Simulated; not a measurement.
Input:

Input:
```yaml
crystal:
  lattice:
    - [4.8876394838, 0.0, 0.0]
    - [-2.4438197419, 4.2328199575, 0.0]
    - [0.0, 0.0, 6.1641802593]
  atoms:
    - { symbol: Sc, position: [0.0, 0.0, 0.0] }
    - { symbol: Sc, position: [0.0, 0.0, 0.5] }
    - { symbol: Sc, position: [0.3333333333, 0.6666666667, 0.75] }
    - { symbol: Sc, position: [0.6666666667, 0.3333333333, 0.25] }
    - { symbol: Al, position: [0.3333333333, 0.6666666667, 0.25] }
    - { symbol: Al, position: [0.6666666667, 0.3333333333, 0.75] }
kpoints:
  mp_grid: { grid: [10, 10, 7] }
hamiltonian:
  xc: r2scan
  pseudopotentials: { kind: paw }
scf:
  occupations: { method: gaussian, width: 0.1 }
relax:
  f_tol: 0.01
  max_steps: 60
  cell: { stress_tol: 0.008 }
output: { eigenvalues: true }
```

Output (shortened):

```
Pseudopotential: Sc, paw, valence charge 11
Pseudopotential: Al, paw, valence charge 3
Functional definition: r2SCAN
Crystal: 6 atoms, lattice volume = 127.528 Å³
Basis set: ecut = 500 eV, 3221 PW (Γ), exchange–correlation on 144×144×180 points (64 copies of the dense FFT grid, shifted against one another)
Bands: 31, of which v1, the nominal top of the filled ones, is band 25 counted from 1 (24 counted from 0)
Symmetry: 24 space group operations
Space group: P63/mmc (ITA 194), of the structure as read, at distance tolerance 5.0e-5 Å
k-points: 56 of 700
SCF iter   1: F=—  HF=-9645.422559 eV  |F-HF|=—  |Δ(HF+E_count)|=         —  Δρ=1.13e-2  dr2=2.02e-1  dr2_τ=2.14e-2  ethr=1.77e-3  ⟨swp⟩=6.1  Hψ=7427  notcnv=0
preconditioner: auto → Kerker (q_TF=auto, 2.334 Å⁻¹)
SCF iter   2: F=—  HF=-9645.509224 eV  |F-HF|=—  |Δ(HF+E_count)|=   8.67e-2  Δρ=4.66e-3  dr2=3.78e-2  dr2_τ=1.35e-3  ethr=4.05e-4  ⟨swp⟩=3.3  Hψ=3804  notcnv=0  defer=18
SCF iter   3: F=—  HF=-9645.502685 eV  |F-HF|=—  |Δ(HF+E_count)|=   6.54e-3  Δρ=1.43e-3  dr2=2.52e-3  dr2_τ=2.76e-4  ethr=7.55e-5  ⟨swp⟩=2.9  Hψ=3245  notcnv=0  defer=18
SCF iter   4: F=—  HF=-9645.503497 eV  |F-HF|=—  |Δ(HF+E_count)|=   8.12e-4  Δρ=7.14e-4  dr2=9.11e-4  dr2_τ=7.79e-5  ethr=5.05e-6  ⟨swp⟩=2.2  Hψ=2297  notcnv=0  defer=18
SCF iter   5: F=—  HF=-9645.503482 eV  |F-HF|=—  |Δ(HF+E_count)|=   1.57e-5  Δρ=1.75e-4  dr2=4.48e-5  dr2_τ=8.76e-7  ethr=1.82e-6  ⟨swp⟩=2.1  Hψ=2158  notcnv=0  defer=18
SCF iter   6: F=—  HF=-9645.503489 eV  |F-HF|=—  |Δ(HF+E_count)|=   7.12e-6  Δρ=5.58e-5  dr2=4.69e-6  dr2_τ=1.34e-7  ethr=8.97e-8  ⟨swp⟩=3.0  Hψ=3300  notcnv=0  defer=18
SCF iter   7: F=—  HF=-9645.503490 eV  |F-HF|=—  |Δ(HF+E_count)|=   1.27e-6  Δρ=1.24e-5  dr2=2.34e-7  dr2_τ=6.35e-9  ethr=9.37e-9  ⟨swp⟩=2.0  Hψ=2089  notcnv=0  defer=18
SCF iter   8: F=-9645.503490 eV  HF=-9645.503490 eV  |F-HF|=7.31e-10  |Δ(HF+E_count)|=   4.33e-8  Δρ=2.18e-6  dr2=7.53e-9  dr2_τ=4.13e-10  ethr=2.00e-10  ⟨swp⟩=6.2  Hψ=5900  notcnv=0
SCF 1 converged in 8 iterations: F = -9645.503490 eV  dr2 = 7.53e-9
relax step   1: F+E_penalty+E_count = -9645.50348998 eV  Δ(F+E_penalty+E_count) = +0.000e0 eV  max|allowed force component| = 1.552e-17 eV/Å  Δτ_max = 0.0000 Å  P = +0.015 GPa  Ω = 127.528 Å³  (8 SCF iters, dr2 threshold 1.00e-7 eV, accepted)
Crystal: 6 atoms, lattice volume = 127.602 Å³
Basis set: ecut = 500 eV, 3197 PW (Γ), exchange–correlation on 144×144×180 points (64 copies of the dense FFT grid, shifted against one another)
iter 1 solved again at ethr=4.46e-8 eV; its pass at ethr=3.10e-3 eV (dr2=2.23e-5 eV) is discarded
SCF iter   1: F=—  HF=-9645.503383 eV  |F-HF|=—  |Δ(HF+E_count)|=         —  Δρ=1.07e-4  dr2=2.39e-5  dr2_τ=5.85e-5  ethr=4.46e-8  ⟨swp⟩=2.1  Hψ=9008  notcnv=0
preconditioner: auto → Kerker (q_TF=auto, 2.334 Å⁻¹)
SCF iter   2: F=—  HF=-9645.503477 eV  |F-HF|=—  |Δ(HF+E_count)|=   9.33e-5  Δρ=5.04e-5  dr2=5.14e-6  dr2_τ=3.57e-7  ethr=4.46e-8  ⟨swp⟩=2.0  Hψ=3053  notcnv=0
SCF iter   3: F=—  HF=-9645.503476 eV  |F-HF|=—  |Δ(HF+E_count)|=   4.20e-7  Δρ=2.98e-5  dr2=1.77e-6  dr2_τ=2.79e-8  ethr=1.03e-8  ⟨swp⟩=1.8  Hψ=1813  notcnv=0
SCF iter   4: F=—  HF=-9645.503476 eV  |F-HF|=—  |Δ(HF+E_count)|=   2.44e-7  Δρ=5.32e-6  dr2=4.71e-8  dr2_τ=4.49e-9  ethr=3.54e-9  ⟨swp⟩=2.0  Hψ=2249  notcnv=0
SCF iter   5: F=-9645.503476 eV  HF=-9645.503476 eV  |F-HF|=9.93e-10  |Δ(HF+E_count)|=   4.91e-9  Δρ=1.51e-6  dr2=2.28e-9  dr2_τ=1.40e-10  ethr=4.66e-11  ⟨swp⟩=4.0  Hψ=5358  notcnv=0
SCF 2 converged in 5 iterations: F = -9645.503476 eV  dr2 = 2.28e-9
relax step   2: F+E_penalty+E_count = -9645.50347590 eV  Δ(F+E_penalty+E_count) = +1.408e-5 eV  max|allowed force component| = 8.915e-18 eV/Å  Δτ_max = 0.0000 Å  P = -0.018 GPa  Ω = 127.602 Å³  energy of the carried Pulay correction = -3.348e-5 eV  (5 SCF …
Crystal: 6 atoms, lattice volume = 127.565 Å³
iter 1 solved again at ethr=6.12e-9 eV; its pass at ethr=3.10e-3 eV (dr2=3.06e-6 eV) is discarded
SCF iter   1: F=—  HF=-9645.503491 eV  |F-HF|=—  |Δ(HF+E_count)|=         —  Δρ=4.02e-5  dr2=3.30e-6  dr2_τ=9.45e-6  ethr=6.12e-9  ⟨swp⟩=2.2  Hψ=9034  notcnv=0
preconditioner: auto → Kerker (q_TF=auto, 2.334 Å⁻¹)
SCF iter   2: F=—  HF=-9645.503507 eV  |F-HF|=—  |Δ(HF+E_count)|=   1.58e-5  Δρ=1.91e-5  dr2=7.25e-7  dr2_τ=4.90e-8  ethr=6.12e-9  ⟨swp⟩=2.0  Hψ=3118  notcnv=0
SCF iter   3: F=—  HF=-9645.503507 eV  |F-HF|=—  |Δ(HF+E_count)|=   6.13e-8  Δρ=1.12e-5  dr2=2.46e-7  dr2_τ=3.94e-9  ethr=1.45e-9  ⟨swp⟩=1.8  Hψ=1815  notcnv=0
SCF iter   4: F=-9645.503507 eV  HF=-9645.503507 eV  |F-HF|=2.87e-10  |Δ(HF+E_count)|=   3.57e-8  Δρ=2.03e-6  dr2=6.73e-9  dr2_τ=6.60e-10  ethr=2.31e-11  ⟨swp⟩=2.9  Hψ=6376  notcnv=0
SCF 3 converged in 4 iterations: F = -9645.503507 eV  dr2 = 6.73e-9
relax step   3: F+E_penalty+E_count = -9645.50350654 eV  Δ(F+E_penalty+E_count) = -3.064e-5 eV  max|allowed force component| = 6.698e-18 eV/Å  Δτ_max = 0.0000 Å  P = -0.001 GPa  Ω = 127.565 Å³  energy of the carried Pulay correction = -1.693e-5 eV  (4 SCF …
Crystal: 6 atoms, lattice volume = 127.565 Å³
iter 1 solved again at ethr=9.66e-8 eV; its pass at ethr=3.10e-3 eV (dr2=4.83e-5 eV) is discarded
SCF iter   1: F=—  HF=-9645.503519 eV  |F-HF|=—  |Δ(HF+E_count)|=         —  Δρ=2.52e-6  dr2=7.11e-9  dr2_τ=7.17e-9  ethr=9.66e-8  ⟨swp⟩=3.1  Hψ=11663  notcnv=0
preconditioner: auto → Kerker (q_TF=auto, 2.334 Å⁻¹)
SCF iter   2: F=—  HF=-9645.503521 eV  |F-HF|=—  |Δ(HF+E_count)|=   2.08e-6  Δρ=1.58e-6  dr2=3.50e-9  dr2_τ=3.24e-10  ethr=1.42e-11  ⟨swp⟩=2.8  Hψ=3344  notcnv=0
SCF iter   3: F=—  HF=-9645.503521 eV  |F-HF|=—  |Δ(HF+E_count)|=  5.78e-10  Δρ=4.19e-7  dr2=2.40e-10  dr2_τ=2.81e-11  ethr=7.00e-12  ⟨swp⟩=3.0  Hψ=3357  notcnv=0
SCF iter   4: F=—  HF=-9645.503521 eV  |F-HF|=—  |Δ(HF+E_count)|=  4.91e-11  Δρ=1.65e-7  dr2=2.38e-11  dr2_τ=5.11e-12  ethr=1.00e-12  ⟨swp⟩=2.2  Hψ=2043  notcnv=0
SCF iter   5: F=—  HF=-9645.503521 eV  |F-HF|=—  |Δ(HF+E_count)|=  9.09e-12  Δρ=4.26e-8  dr2=3.86e-12  dr2_τ=3.14e-13  ethr=1.00e-12  ⟨swp⟩=1.0  Hψ=1736  notcnv=0
SCF iter   6: F=-9645.503521 eV  HF=-9645.503521 eV  |F-HF|=1.82e-12  |Δ(HF+E_count)|=    0.00e0  Δρ=1.66e-8  dr2=3.10e-13  dr2_τ=5.40e-14  ethr=1.00e-12  ⟨swp⟩=4.7  Hψ=5624  notcnv=0
SCF 4 converged in 6 iterations: F = -9645.503521 eV  dr2 = 3.10e-13
relax step   4: F+E_penalty+E_count = -9645.50352058 eV  Δ(F+E_penalty+E_count) = -1.404e-5 eV  max|allowed force component| = 7.035e-18 eV/Å  Δτ_max = 0.0000 Å  P = -0.001 GPa  Ω = 127.565 Å³  stress off target by 7.52e-4 GPa  SCF on the basis re-selected at …
basis re-selected at this cell: Δ(F+E_penalty+E_count) = -1.404e-5 eV, ΔP = +0.000 GPa vs the last step
the relaxation is at rest under the 24 symmetry operations that the run kept from its start: a minimum is not shown …
SCF converged after 6 iterations
Stability not checked: this state was not tested for a lower state beside it, because too few of the mixer's solves of this state at the end of the SCF gave a …
Free energy (F): -9645.503521 eV
Harris-Foulkes:  -9645.503521 eV  (|F-HF|=1.82e-12)
Internal energy: -9645.464105 eV  (E = F + TS)
E sigma→0 (E₀):  -9645.483813 eV
Entropy (-TS):   -0.039416 eV (-6.569 meV/atom)
Fermi energy:    9.233859 eV
--- Per-component energies (eV) ---
  E_band       = -700.555336
  E_kinetic    = 1088.283328
  E_local      = -3603.372913  (includes V_loc(G=0)·N_el)
  E_nonlocal   = 346.578919
  E_hartree    = 1274.865510
  E_xc         = -474.351136
  E_vxc        = -628.138404  (∫ρ·V_xc dr)
  E_paw        = -4802.552058  (= ΣΔE_a)
  E_vpaw       = -492.860649  (= ΣTr[D̂ρ^β])
  E_aug_tail   = 0.000019  (compensation charges beyond the density's cutoff)
  E_vtau       = 39.223341  (kinetic-family band-sum trace: ∫τ·v_τ [+ j·A + Jᵃ·Aᵃ] dr)
  E_ewald      = -3473.841589
  E_core_change = -1.074184  (= ΣΔE_core)
  E_smearing   = -0.039416  (= −TS)
  E_closure    =  0.000000  (closes the sum)
  Σ components = -9645.503521   (vs F -9645.503521, Δ=0.00e0)
  [band-id]    e_kinetic+e_local+e_nonlocal+2·e_hartree+e_vxc+e_vpaw+e_augmentation_tail+e_vtau = -700.555339   (vs E_band -700.555336, Δ=-3.30e-6)
--- Forces (eV/Å), atoms counted from 1 ---
  atom   1  Sc     0.00000000     0.00000000     0.00000000
  atom   2  Sc     0.00000000     0.00000000     0.00000000
  atom   3  Sc     0.00000000     0.00000000     0.00000000
  atom   4  Sc     0.00000000     0.00000000     0.00000000
  atom   5  Al     0.00000000     0.00000000     0.00000000
  atom   6  Al     0.00000000     0.00000000     0.00000000
  max |Σ_I F_I| component: 5.78e-19 eV/Å
--- Stress (GPa, compression-positive) ---
       -0.000752       0.000000       0.000000
        0.000000      -0.000752       0.000000
        0.000000       0.000000      -0.000264
  P = ⅓ Tr σ = -0.0006 GPa (-0.006 kbar)
--- Band table (eV; the first three rows and the last of 56) ---
  k-point 0: bands = ["-42.4924", "-42.4319", "-42.4258", "-42.4074", "-20.2570", "-20.2333", "-20.2333", "-20.1142", "-20.1142", "-20.0883", "-20.0883", "-20.0653", "-20.0537", "-20.0014", "-20.0014", "-19.8770", "1.6118", "4.5694", "6.1714", "7.2515", …
  k-point 1: bands = ["-42.4901", "-42.4389", "-42.4208", "-42.4076", "-20.2401", "-20.2295", "-20.2295", "-20.1302", "-20.1302", "-20.0740", "-20.0740", "-20.0633", "-20.0561", "-20.0037", "-20.0037", "-19.8946", "1.7024", "4.2378", "6.4839", "7.2791", …
  k-point 2: bands = ["-42.4836", "-42.4500", "-42.4156", "-42.4083", "-20.2185", "-20.2185", "-20.1936", "-20.1549", "-20.1549", "-20.0640", "-20.0566", "-20.0538", "-20.0538", "-20.0103", "-20.0103", "-19.9422", "1.9692", "3.6038", "7.0869", "7.3629", …
  k-point 55: bands = ["-42.4566", "-42.4477", "-42.4264", "-42.4264", "-20.2499", "-20.2464", "-20.2123", "-20.1647", "-20.1240", "-20.1108", "-20.0646", "-20.0543", "-20.0138", "-19.9876", "-19.9634", "-19.9610", "4.0532", "4.1713", "5.9827", "6.0200", …
--- Relaxed structure (3 steps of the walk, 3 accepted, 1 SCFs on fresh bases) ---
  F+E_penalty+E_count = -9645.50352058 eV   max|allowed force component| = 7.035e-18 eV/Å   (the final SCF, on the basis selected at the relaxed cell)
  cell:  # Å, volume = 127.5646 Å³
    - [4.886522159054067, 0.0, 0.0]
    - [-2.4432610795270335, 4.231852325896406, 0.0]
    - [0.0, 0.0, 6.168785778870129]
  atoms:
    - { symbol: Sc, position: [0.0, 0.0, 0.0] }
    - { symbol: Sc, position: [0.0, 0.0, 0.5] }
    - { symbol: Sc, position: [0.33333333333333326, 0.6666666666666665, 0.7500000000000001] }
    - { symbol: Sc, position: [0.6666666666666666, 0.33333333333333326, 0.25] }
    - { symbol: Al, position: [0.33333333333333326, 0.6666666666666665, 0.25] }
    - { symbol: Al, position: [0.6666666666666666, 0.33333333333333326, 0.7500000000000001] }
```

Cost: roughly 2.6 core-minutes on shared cores.

Space group P6_3/mmc. The first step of the workflow began from a Materials Project structure, measured or hypothetical; the Crystallography Open Database copy checked does not list it. The structure is of the ordered Ni₂In type. With Sc and Al taken as one species it has the higher symmetry P6/mmm, that of the AlB₂ type from which it derives. Whether it is the stable phase at ambient conditions was not checked. The r²SCAN relaxation kept the symmetry of its start; its stability against distortions is not shown here. The run is not spin-polarised.

Potentials: the later of the program's two PAW sets.

The program is a plane-wave DFT code.
